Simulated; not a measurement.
CsCl-type PaTe

Level of theory: DFT, PBEsol, scalar-relativistic, collinear spin; plane waves to 420 eV with PAW datasets, 8×8×8 k-mesh, Gaussian smearing of 0.05 eV; PAW files: the program's generated set soft_2.

```yaml
crystal:
  lattice:
    - [3.67256, 0.00000, 0.00000]
    - [0.00000, 3.67256, 0.00000]
    - [0.00000, 0.00000, 3.67256]
  atoms:
    - { symbol: Pa, position: [0.00000, 0.00000, 0.00000] }
    - { symbol: Te, position: [0.50000, 0.50000, 0.50000] }
```

This is a trial structure: such lanthanide and actinide compounds mostly take the rock-salt structure.

Magnetic state: non-magnetic, site spin moments none.

The run above is the reference. The same cell was run again with other input settings; several of them aren't fit for production, so the rows show the settings' effect and aren't properties of the material.

| keys changed | outcome | ΔE (meV/atom) | P (GPa) | gap on the mesh (eV) | cell moment (μB) | largest force component (eV/Å) | SCF iterations | rough core-seconds | new warnings |
| --- | --- | --- | --- | --- | --- | --- | --- | --- | --- |
| none (reference) | converged | 0.0 | 0.0 | metal | 0.00 | 0.000 | – | – | – |
| basis.xc_grid: 2 | converged | 0.0 | 0.0 | metal | 0.00 | 0.000 | 11 | 9 | – |

ΔE is the energy with the smearing extrapolated to zero. It is left out where the change alters the Hamiltonian or the spin treatment. The varied runs start from atomic densities (corrected by the program's trained start where that serves), with the default search for lower states unless a row changes it.

(1) What happens with these changes: hamiltonian.dispersion: "d3bj"?

Answer:

(1) outcome converged, P (GPa) -4.4, gap on the mesh (eV) metal, cell moment (μB) 0.00, largest force component (eV/Å) 0.000, SCF iterations 11, rough core-seconds 11.

The pair part of a dispersion correction pulls inward (a three-body part mostly pushes out), and in metals and ionic crystals with large ions it often overbinds.

1 further run (cut off, refused for memory, with changed atoms or starts, or in doubt) is left out.

Of the reference: For elements this heavy, spin–orbit coupling would shift levels and gaps; it isn't included here. The starting moments died out; a magnetic state reached from other starts isn't excluded.

Hardware for the timed runs behind this: 4 threads of Arm Neoverse V2. The hosts were shared, and the program was a development build.
